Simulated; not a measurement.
Data:

AlN:
```xyz
2
Lattice="0.0000 2.1711 2.1711 2.1711 0.0000 2.1711 2.1711 2.1711 0.0000" Properties=species:S:1:pos:R:3 pbc="T T T"
Al     0.0000     0.0000     0.0000
N      1.0856     1.0856     1.0856
```

This is the LDA-relaxed structure.

### Question
All from DFT-LDA with PAW potentials, unless another level is named. Give the electronic dielectric constant ε∞ (DFPT).

### Answer
4.54.

### Question
Give the static dielectric constant ε0 (ions relaxed, cell fixed).

### Answer
8.37.

### Question
Give the Born charges (a third of the trace).

### Answer
Al +2.55, N -2.55 e.

Space group F-43m (zinc blende). The LDA relaxation kept the symmetry of its start; phonons on a q-mesh show no instability.

Potentials: the later of the program's two PAW sets.
